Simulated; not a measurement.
One stationary structure of Ge. Computed with PBE (plane waves to 420 eV, PAW, scalar-relativistic).

```cif
data_Ge2
_chemical_formula_sum 'Ge2'
_space_group_name_H-M_alt 'P 1'
_space_group_IT_number 1
_cell_length_a 3.93964
_cell_length_b 3.93964
_cell_length_c 3.93964
_cell_angle_alpha 97.611
_cell_angle_beta 97.611
_cell_angle_gamma 137.315
loop_
_space_group_symop_operation_xyz
  'x, y, z'
loop_
_atom_site_label
_atom_site_type_symbol
_atom_site_fract_x
_atom_site_fract_y
_atom_site_fract_z
_atom_site_occupancy
Ge1 Ge 0.75000 0.25000 0.50000 1
Ge2 Ge 0.00000 0.00000 0.00000 1
```

Find the space group and the Wyckoff positions (tolerance 0.01 Å).

Space group I4₁/amd, origin choice 1 (No. 141); a = 5.1894 Å, b = 5.1894 Å, c = 2.8676 Å, α = 90.00°, β = 90.00°, γ = 90.00°

```csv
atom,site,symmetry,x,y,z
Ge,4a,-4m2,0.0000,0.0000,0.0000
```

This is the AFLOW prototype A_tI4_141_a (A5, as in Sn).

Give the shortest distances between elements (the closest pairs, up to four, under 3.6 Å).

Ge–Ge 2.69 Å.

* **Volume per atom**: 19.31 Å³
* **Band gap**: zero (metallic)
* **Density of states at the Fermi level**: about 0.42 states/eV/atom (0.05 eV Fermi–Dirac broadening, 18×18×18 k-mesh)

No spin polarisation in the result.

The run could not lose the symmetry of its start.

All atoms sit on sites fixed by symmetry, so only the cell could relax.

The relaxed structure has the type that Ge is known to take under pressure; here it was relaxed at zero pressure, from a generated start.
